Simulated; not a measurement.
Unnamed-code input:

Unnamed-code input:
```yaml
crystal:
  lattice:
    - [7.2508806733, 0.0, 0.0]
    - [0.0, 13.0576615093, 0.0]
    - [-0.0469466148, 0.0, 14.7777779232]
  atoms:
    - { symbol: Al, position: [0.5804348567, 0.7490237576, 0.3076962397] }
    - { symbol: Al, position: [0.4195651433, 0.2509762424, 0.6923037603] }
    - { symbol: Al, position: [0.4195651433, 0.2490237576, 0.1923037603] }
    - { symbol: Al, position: [0.5804348567, 0.7509762424, 0.8076962397] }
    - { symbol: Al, position: [0.0701210708, 0.9067967093, 0.3194210076] }
    - { symbol: Al, position: [0.9298789292, 0.0932032907, 0.6805789924] }
    - { symbol: Al, position: [0.9298789292, 0.4067967093, 0.1805789924] }
    - { symbol: Al, position: [0.0701210708, 0.5932032907, 0.8194210076] }
    - { symbol: Al, position: [0.0789178563, 0.5906353231, 0.3033195659] }
    - { symbol: Al, position: [0.9210821437, 0.4093646769, 0.6966804341] }
    - { symbol: Al, position: [0.9210821437, 0.0906353231, 0.1966804341] }
    - { symbol: Al, position: [0.0789178563, 0.9093646769, 0.8033195659] }
    - { symbol: Al, position: [0.4305235477, 0.9315515234, 0.1856247643] }
    - { symbol: Al, position: [0.5694764523, 0.0684484766, 0.8143752357] }
    - { symbol: Al, position: [0.5694764523, 0.4315515234, 0.3143752357] }
    - { symbol: Al, position: [0.4305235477, 0.5684484766, 0.6856247643] }
    - { symbol: Te, position: [0.9107480179, 0.7428372095, 0.3906291215] }
    - { symbol: Te, position: [0.0892519821, 0.2571627905, 0.6093708785] }
    - { symbol: Te, position: [0.0892519821, 0.2428372095, 0.1093708785] }
    - { symbol: Te, position: [0.9107480179, 0.7571627905, 0.8906291215] }
    - { symbol: Te, position: [0.5792116867, 0.7623223629, 0.1353689467] }
    - { symbol: Te, position: [0.4207883133, 0.2376776371, 0.8646310533] }
    - { symbol: Te, position: [0.4207883133, 0.2623223629, 0.3646310533] }
    - { symbol: Te, position: [0.5792116867, 0.7376776371, 0.6353689467] }
    - { symbol: Te, position: [0.0759882636, 0.9174811149, 0.1384864184] }
    - { symbol: Te, position: [0.9240117364, 0.0825188851, 0.8615135816] }
    - { symbol: Te, position: [0.9240117364, 0.4174811149, 0.3615135816] }
    - { symbol: Te, position: [0.0759882636, 0.5825188851, 0.6384864184] }
    - { symbol: Te, position: [0.0805791992, 0.5758278096, 0.1308973598] }
    - { symbol: Te, position: [0.9194208008, 0.4241721904, 0.8691026402] }
    - { symbol: Te, position: [0.9194208008, 0.0758278096, 0.3691026402] }
    - { symbol: Te, position: [0.0805791992, 0.9241721904, 0.6308973598] }
    - { symbol: Te, position: [0.4079866199, 0.5935886231, 0.3882988544] }
    - { symbol: Te, position: [0.5920133801, 0.4064113769, 0.6117011456] }
    - { symbol: Te, position: [0.5920133801, 0.0935886231, 0.1117011456] }
    - { symbol: Te, position: [0.4079866199, 0.9064113769, 0.8882988544] }
    - { symbol: Te, position: [0.4246936094, 0.9215904, 0.3666036534] }
    - { symbol: Te, position: [0.5753063906, 0.0784096, 0.6333963466] }
    - { symbol: Te, position: [0.5753063906, 0.4215904, 0.1333963466] }
    - { symbol: Te, position: [0.4246936094, 0.5784096, 0.8666036534] }
kpoints:
  mp_grid: { grid: [4, 3, 2] }
hamiltonian:
  xc: r2scan
  pseudopotentials: { kind: paw }
scf:
  occupations: { method: gaussian, width: 0.01 }
relax:
  f_tol: 0.01
  max_steps: 60
  cell: { stress_tol: 0.008 }
output: { eigenvalues: true }
```

Output (shortened):

```
Relaxation: its limit of steps is 60 (relax.max_steps)
Pseudopotentials: kind: paw
Pseudopotential: Al, paw, valence charge 3
Pseudopotential: Te, paw, valence charge 16
Functional definition: r2SCAN
Crystal: 40 atoms, lattice volume = 1399.153 Å³
Basis set: ecut = 500 eV, 35521 PW (Γ), exchange–correlation on 216×384×432 points (64 copies of the dense FFT grid, shifted against one another)
Bands: 260, of which v1, the nominal top of the filled ones, is band 216 counted from 1 (215 counted from 0)
Symmetry: 4 space group operations
Space group: P21/c (ITA 14), of the structure as read, at distance tolerance 1.1e-4 Å
k-points: 12 of 24
PAW frozen core: Al, regenerated for the run's functional
PAW frozen core: Te, regenerated for the run's functional
Initial wavefunctions: pseudopotential atomic-orbital guess
Eigensolver: davidson
Functional: x = r2scan, c = r2scan; τ floored in thin density (d = 2e-4 eV/Å³)
all-band conjugate gradients solve this SCF's bands
SCF 1 converged in 8 iterations: F = -176544.815859 eV  dr2 = 1.94e-8
relax step   1: F+E_penalty+E_count = -176544.81585864 eV  Δ(F+E_penalty+E_count) = +0.000e0 eV  max|allowed force component| = 4.216e-3 eV/Å  Δτ_max = 0.0000 Å  P = +0.002 GPa  Ω = 1399.153 Å³  (8 SCF iters, dr2 threshold 1.00e-7 eV, accepted)
Crystal: 40 atoms, lattice volume = 1399.153 Å³
Initial density: handed on by an earlier stage of this run
Initial wavefunctions: pseudopotential atomic-orbital guess (no wavefunctions were taken with the density)
SCF 2 converged in 8 iterations: F = -176544.815859 eV  dr2 = 3.38e-12
relax step   2: F+E_penalty+E_count = -176544.81585864 eV  Δ(F+E_penalty+E_count) = -5.413e-9 eV  max|allowed force component| = 4.223e-3 eV/Å  Δτ_max = 0.0000 Å  P = +0.002 GPa  Ω = 1399.153 Å³  stress off target by 6.85e-3 GPa  SCF on the basis re-selected …
SCF converged after 8 iterations
Free energy (F): -176544.815859 eV
Harris-Foulkes:  -176544.815859 eV  (|F-HF|=0.00e0)
Internal energy: -176544.815859 eV  (E = F + TS)
E sigma→0 (E₀):  -176544.815859 eV
Fermi energy:    5.831533 eV
--- Per-component energies (eV) ---
  E_band       = -7702.172559
  E_kinetic    = 4681.668422
  E_local      = -39016.589898  (includes V_loc(G=0)·N_el)
  E_nonlocal   = -7288.325622
  E_hartree    = 23182.078199
  E_xc         = -3341.365478
  E_vxc        = -3163.027160  (∫ρ·V_xc dr)
  E_paw        = -120052.247465  (= ΣΔE_a)
  E_vpaw       = -9464.698476  (= ΣTr[D̂ρ^β])
  E_aug_tail   = -0.000918  (compensation charges beyond the density's cutoff)
  E_vtau       = 184.644854  (kinetic-family band-sum trace: ∫τ·v_τ [+ j·A + Jᵃ·Aᵃ] dr)
  E_ewald      = -34715.907902
  E_core_change = 5.874802  (= ΣΔE_core)
  E_smearing   =  0.000000  (= −TS)
  E_closure    =  0.000000  (closes the sum)
  Σ components = -176544.815859   (vs F -176544.815859, Δ=0.00e0)
--- Forces (eV/Å), atoms counted from 1 ---
  atom   1  Al     0.00047687    -0.00246434    -0.00406315
  atom   2  Al    -0.00047687     0.00246434     0.00406315
  atom   3  Al    -0.00047687    -0.00246434     0.00406315
  atom   4  Al     0.00047687     0.00246434    -0.00406315
  atom   5  Al    -0.00323218    -0.00146720    -0.00208569
  atom   6  Al     0.00323218     0.00146720     0.00208569
  atom   7  Al     0.00323218    -0.00146720     0.00208569
  atom   8  Al    -0.00323218     0.00146720    -0.00208569
  atom   9  Al     0.00176826     0.00015893    -0.00063550
  atom  10  Al    -0.00176826    -0.00015893     0.00063550
  atom  11  Al    -0.00176826     0.00015893     0.00063550
  atom  12  Al     0.00176826    -0.00015893    -0.00063550
  atom  13  Al     0.00043188    -0.00005024     0.00110261
  atom  14  Al    -0.00043188     0.00005024    -0.00110261
  atom  15  Al    -0.00043188    -0.00005024    -0.00110261
  atom  16  Al     0.00043188     0.00005024     0.00110261
  atom  17  Te     0.00037395     0.00362296    -0.00077135
  atom  18  Te    -0.00037395    -0.00362296     0.00077135
  atom  19  Te    -0.00037395     0.00362296     0.00077135
  atom  20  Te     0.00037395    -0.00362296    -0.00077135
  atom  21  Te     0.00029952     0.00032365    -0.00376555
  atom  22  Te    -0.00029952    -0.00032365     0.00376555
  atom  23  Te    -0.00029952     0.00032365     0.00376555
  atom  24  Te     0.00029952    -0.00032365    -0.00376555
  atom  25  Te    -0.00065742     0.00015971    -0.00422346
  atom  26  Te     0.00065742    -0.00015971     0.00422346
  atom  27  Te     0.00065742     0.00015971     0.00422346
  atom  28  Te    -0.00065742    -0.00015971    -0.00422346
  atom  29  Te    -0.00268934    -0.00113765    -0.00275726
  atom  30  Te     0.00268934     0.00113765     0.00275726
  atom  31  Te     0.00268934    -0.00113765     0.00275726
  atom  32  Te    -0.00268934     0.00113765    -0.00275726
  atom  33  Te    -0.00202799     0.00005419    -0.00199918
  atom  34  Te     0.00202799    -0.00005419     0.00199918
  atom  35  Te     0.00202799     0.00005419     0.00199918
  atom  36  Te    -0.00202799    -0.00005419    -0.00199918
  atom  37  Te    -0.00045274    -0.00158116     0.00280512
  atom  38  Te     0.00045274     0.00158116    -0.00280512
  atom  39  Te     0.00045274    -0.00158116    -0.00280512
  atom  40  Te    -0.00045274     0.00158116     0.00280512
  max |Σ_I F_I| component: 2.17e-18 eV/Å
--- Stress (GPa, compression-positive) ---
        0.001533       0.000000       0.001074
        0.000000      -0.002975       0.000000
        0.001074       0.000000       0.006630
  P = ⅓ Tr σ = 0.0017 GPa (0.017 kbar)
  The stress holds the Pulay correction. Without it, at fixed plane waves, as pw.x and ABINIT print it: P = -0.0088 GPa
  The stress includes an estimate of the error left by incomplete SCF convergence (largest component  0.0000 GPa …
--- Band table (eV; the first three rows and the last of 12) ---
  k-point 0: bands = ["-32.4587", "-32.4587", "-32.4587", "-32.4587", "-32.4559", "-32.4559", "-32.4558", "-32.4558", "-32.4376", "-32.4376", "-32.4376", "-32.4376", "-32.4348", "-32.4348", "-32.4348", "-32.4348", "-32.3988", "-32.3988", "-32.3983", …
  k-point 1: bands = ["-32.4587", "-32.4587", "-32.4587", "-32.4587", "-32.4559", "-32.4559", "-32.4558", "-32.4558", "-32.4376", "-32.4376", "-32.4376", "-32.4376", "-32.4348", "-32.4348", "-32.4348", "-32.4348", "-32.3988", "-32.3988", "-32.3983", …
  k-point 2: bands = ["-32.4587", "-32.4587", "-32.4587", "-32.4587", "-32.4559", "-32.4559", "-32.4558", "-32.4558", "-32.4376", "-32.4376", "-32.4376", "-32.4376", "-32.4348", "-32.4348", "-32.4348", "-32.4348", "-32.3988", "-32.3988", "-32.3983", …
  k-point 11: bands = ["-32.4587", "-32.4587", "-32.4587", "-32.4587", "-32.4559", "-32.4559", "-32.4558", "-32.4558", "-32.4376", "-32.4376", "-32.4376", "-32.4376", "-32.4348", "-32.4348", "-32.4348", "-32.4348", "-32.3988", "-32.3988", "-32.3983", …
  band table: 260 of 260 bands, residual norms ≤ 1.0e-3 eV
--- Relaxed structure (1 steps of the walk, 1 accepted, 1 SCFs on fresh bases) ---
  F+E_penalty+E_count = -176544.81585864 eV   max|allowed force component| = 4.223e-3 eV/Å   (the final SCF, on the basis selected at the relaxed cell)
to start a new deck from the relaxed geometry:
  cell:  # Å, volume = 1399.1533 Å³
    - [7.2508806733, 0.0, 0.0]
    - [0.0, 13.0576615093, 0.0]
    - [-0.0469466148, 0.0, 14.7777779232]
  atoms:
    - { symbol: Al, position: [0.5804348566999998, 0.7490237576, 0.3076962397] }
    - { symbol: Al, position: [0.4195651433, 0.2509762424, 0.6923037603] }
    - { symbol: Al, position: [0.41956514329999994, 0.2490237576, 0.19230376029999996] }
    - { symbol: Al, position: [0.5804348566999998, 0.7509762424, 0.8076962397] }
    - { symbol: Al, position: [0.0701210708, 0.9067967093000001, 0.3194210076] }
    - { symbol: Al, position: [0.9298789292000001, 0.09320329070000001, 0.6805789924] }
    - { symbol: Al, position: [0.9298789292000001, 0.4067967093, 0.18057899239999997] }
    - { symbol: Al, position: [0.07012107080000002, 0.5932032907, 0.8194210075999999] }
    - { symbol: Al, position: [0.0789178563, 0.5906353231, 0.3033195659] }
    - { symbol: Al, position: [0.9210821437000001, 0.4093646769, 0.6966804341] }
    - { symbol: Al, position: [0.9210821437, 0.0906353231, 0.1966804341] }
    - { symbol: Al, position: [0.07891785630000002, 0.9093646769000001, 0.8033195659] }
    - { symbol: Al, position: [0.4305235477, 0.9315515234, 0.1856247643] }
    - { symbol: Al, position: [0.5694764522999999, 0.0684484766, 0.8143752357] }
    - { symbol: Al, position: [0.5694764523, 0.4315515234, 0.3143752357] }
    - { symbol: Al, position: [0.4305235477, 0.5684484766, 0.6856247643] }
    - { symbol: Te, position: [0.9107480179, 0.7428372095, 0.3906291215] }
    - { symbol: Te, position: [0.08925198210000002, 0.2571627905, 0.6093708785] }
    - { symbol: Te, position: [0.0892519821, 0.2428372095, 0.1093708785] }
    - { symbol: Te, position: [0.9107480179, 0.7571627905, 0.8906291214999998] }
    - { symbol: Te, position: [0.5792116867, 0.7623223629, 0.1353689467] }
    - { symbol: Te, position: [0.4207883133, 0.2376776371, 0.8646310533] }
    - { symbol: Te, position: [0.42078831330000005, 0.2623223629, 0.3646310533] }
    - { symbol: Te, position: [0.5792116866999999, 0.7376776371, 0.6353689466999999] }
    - { symbol: Te, position: [0.07598826360000001, 0.9174811149, 0.1384864184] }
    - { symbol: Te, position: [0.9240117364, 0.0825188851, 0.8615135816] }
    - { symbol: Te, position: [0.9240117364, 0.4174811149, 0.36151358159999997] }
    - { symbol: Te, position: [0.07598826359999998, 0.5825188851, 0.6384864184] }
    - { symbol: Te, position: [0.08057919919999999, 0.5758278096, 0.1308973598] }
    - { symbol: Te, position: [0.9194208008, 0.4241721904, 0.8691026402] }
    - { symbol: Te, position: [0.9194208008, 0.0758278096, 0.36910264019999994] }
    - { symbol: Te, position: [0.08057919919999999, 0.9241721904, 0.6308973598] }
    - { symbol: Te, position: [0.4079866199, 0.5935886231, 0.3882988544] }
    - { symbol: Te, position: [0.5920133800999999, 0.40641137690000007, 0.6117011455999999] }
    - { symbol: Te, position: [0.5920133801, 0.09358862310000002, 0.11170114559999998] }
    - { symbol: Te, position: [0.40798661990000007, 0.9064113769, 0.8882988544] }
    - { symbol: Te, position: [0.4246936094, 0.9215904, 0.3666036534] }
    - { symbol: Te, position: [0.5753063906000001, 0.0784096, 0.6333963466] }
    - { symbol: Te, position: [0.5753063906, 0.42159040000000003, 0.1333963466] }
    - { symbol: Te, position: [0.4246936094, 0.5784096, 0.8666036534] }
```

Cost: roughly 30 core-minutes on shared cores.

Space group P2_1/c. The first step of the workflow began from a Materials Project structure, measured or hypothetical; the Crystallography Open Database copy checked does not list it. Its standing as an ambient phase is unchecked. Symmetry was held in the r²SCAN relaxation; its stability against distortions is not shown here. A crystal of weakly bound layers computed without a dispersion correction: the cell and the soft elastic constants depend strongly on that. Spin–orbit coupling is left out wherever it is not named.

Potentials: the later of the program's two PAW sets.

The unnamed code is a plane-wave DFT program.
